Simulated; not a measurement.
ZrO2:
```xyz
12
Lattice="7.6746 0.0000 0.0000 0.0000 3.4467 0.0000 0.0000 0.0000 5.4185" Properties=species:S:1:pos:R:3 pbc="T T T"
Zr     6.3752     0.8617     0.7831
Zr     1.2994     2.5850     4.6354
Zr     5.1367     2.5850     3.4924
Zr     2.5379     0.8617     1.9261
O      0.8437     0.8617     0.5857
O      6.8308     2.5850     4.8328
O      2.9936     2.5850     3.2950
O      4.6810     0.8617     2.1235
O      2.7355     2.5850     0.7040
O      4.9391     0.8617     4.7146
O      1.1018     0.8617     3.4133
O      6.5728     2.5850     2.0053
```

Relaxed with r²SCAN. Independent-particle spectrum: no excitons, no local fields, no scissors shift; 0.1 eV broadening; ε₁ of the summed bands alone.

### Question
Tabulate the dielectric function from plane-wave PAW r²SCAN.

### Answer


```tsv
E (eV)	ε₁ xx	ε₂ xx	ε₁ yy	ε₂ yy	ε₁ zz	ε₂ zz
0.0	4.47	0.00	4.63	0.00	4.60	0.00
0.4	4.48	0.00	4.64	0.00	4.61	0.00
0.8	4.51	0.00	4.66	0.00	4.63	0.00
1.2	4.55	0.00	4.71	0.00	4.68	0.00
1.6	4.61	0.00	4.77	0.00	4.74	0.00
2.0	4.69	0.00	4.86	0.00	4.82	0.00
2.4	4.80	0.00	4.97	0.00	4.93	0.00
2.8	4.94	0.00	5.11	0.00	5.08	0.00
3.2	5.12	0.00	5.30	0.00	5.26	0.00
3.6	5.37	0.00	5.54	0.00	5.51	0.00
4.0	5.71	0.00	5.88	0.00	5.84	0.00
4.4	6.22	0.00	6.37	0.00	6.33	0.00
4.8	7.20	0.01	7.25	0.00	7.18	0.02
5.2	8.85	2.02	9.24	1.79	8.78	1.00
5.6	7.24	4.77	8.39	3.41	9.80	3.97
6.0	5.86	3.79	7.64	4.51	6.61	5.10
6.4	6.36	3.90	6.84	4.56	6.64	5.02
6.8	6.21	4.69	6.63	4.12	5.87	4.35
7.2	5.82	4.30	7.14	6.51	6.88	5.02
7.6	5.84	5.31	5.41	5.92	5.62	6.54
8.0	5.96	5.78	4.75	6.68	4.67	6.07
8.4	5.16	7.89	4.99	7.09	5.08	8.09
8.8	3.08	9.20	5.04	7.92	3.19	8.37
9.2	0.91	9.85	3.17	9.11	1.51	9.77
9.6	-2.26	6.91	-0.63	11.56	-0.98	8.32
10.0	-1.70	5.25	-2.81	9.05	-1.99	6.15
10.4	-1.79	4.71	-3.44	6.72	-1.03	6.72
10.8	-1.71	3.42	-4.49	4.84	-3.52	5.13
11.2	-1.24	3.68	-3.61	3.06	-3.06	3.43
11.6	-1.78	3.19	-3.19	2.17	-2.63	2.75
12.0	-1.35	2.59	-2.49	1.37	-2.55	1.93
```

### Question
From ε at 5.4 eV (xx: 8.77 + 3.27i), find n, k, the normal reflectivity and the absorption coefficient.

### Answer
n = 3.01, k = 0.543, R = 26 %, α = 2kE/ħc = 300000 cm⁻¹.

With all bands, ε∞ without local fields is 4.69 (xx), 4.85 (yy), 4.81 (zz).

Space group Pnma. The workflow started from a Materials Project entry (that database holds measured and hypothetical structures alike); the Crystallography Open Database copy checked does not list it. It is not the phase usual at ambient conditions (space group No. 14). Symmetry was held in the r²SCAN relaxation; its stability against distortions is not shown here. No spin polarisation was allowed. Scalar-relativistic: spin–orbit coupling is off unless named, which matters more the heavier the elements.

Potentials: the later of the program's two PAW sets.
